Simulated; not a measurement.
Simulated powder pattern, Mo Kα, λ = 0.71073 Å (kinematic, ideal powder, no thermal factors, no anomalous dispersion; the 30 strongest lines at most, above 1 %, up to 2θ = 45°):

| 2θ (°) | d (Å) | I/Imax (%) |
|---|---|---|
| 9.55 | 4.269 | 11 |
| 10.02 | 4.071 | 18 |
| 13.86 | 2.946 | 100 |
| 14.18 | 2.878 | 49 |
| 17.13 | 2.387 | 42 |
| 19.17 | 2.134 | 19 |
| 20.11 | 2.035 | 37 |
| 21.67 | 1.890 | 8.1 |
| 22.31 | 1.837 | 6.1 |
| 22.51 | 1.820 | 5.4 |
| 23.93 | 1.714 | 21 |
| 24.51 | 1.675 | 43 |
| 27.92 | 1.473 | 24 |
| 28.59 | 1.439 | 12 |
| 29.73 | 1.385 | 7.1 |
| 30.68 | 1.343 | 8.3 |
| 31.90 | 1.293 | 9.6 |
| 32.05 | 1.287 | 9.8 |
| 32.35 | 1.276 | 7.7 |
| 33.52 | 1.232 | 11 |
| 34.65 | 1.193 | 11 |
| 35.48 | 1.166 | 2.9 |
| 36.96 | 1.121 | 9.3 |
| 37.61 | 1.102 | 10 |
| 38.00 | 1.091 | 11 |
| 40.88 | 1.018 | 3.5 |
| 42.43 | 0.982 | 2.9 |
| 43.36 | 0.962 | 7.0 |
| 43.71 | 0.955 | 5.5 |
| 44.17 | 0.945 | 3.5 |

The pattern belongs to a structure relaxed with PBE in a plane-wave PAW code.

**Question.** Which compound is it?
A. BaF2, fluorite
B. SrTiO3, cubic perovskite
C. Si3N4, Fd-3m (Si on 16c, Si on 8b, N on 32e)
D. Ba2Ti2N3F3, P-4m2 (Pearson symbol tP10)

**Answer.** D, Ba2Ti2N3F3, P-4m2 (Pearson symbol tP10)

**Question.** Give the lattice parameters.

**Answer.** a = 4.071 Å, c = 8.538 Å.

The start of the workflow was typed in or built on a structure type; neither database checked (COD, Materials Project) lists it. Its standing as an ambient phase is unchecked. The PBE relaxation kept the symmetry of its start; its stability against distortions is not shown here. The workflow began spin-polarised and lost its moments. Spin–orbit coupling is left out wherever it is not named.

Potentials: the earlier of the program's two PAW sets.
